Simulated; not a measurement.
Input:

ZrO2:
```
ZrO2
1.0
    5.15422     0.00000     0.00000
    0.00000     5.22566     0.00000
   -0.87171     0.00000     5.25978
Zr O
4 8
Direct
  0.27613   0.04215   0.20974
  0.72387   0.54215   0.29026
  0.72387   0.95785   0.79026
  0.27613   0.45785   0.70974
  0.06874   0.33269   0.34480
  0.93126   0.83269   0.15520
  0.93126   0.66731   0.65520
  0.06874   0.16731   0.84480
  0.44970   0.75725   0.47782
  0.55030   0.25725   0.02218
  0.55030   0.24275   0.52218
  0.44970   0.74275   0.97782
```

This is the r²SCAN-relaxed structure.

Problem. All from r²SCAN in a plane-wave PAW code, unless another level is named. Predict the Bader charges.

Solution. Zr +2.69, O -1.37 to -1.32 e.

Space group P2_1/c. Symmetry was held in the r²SCAN relaxation. No spin polarisation was allowed.

Potentials: the later of the program's two PAW sets.
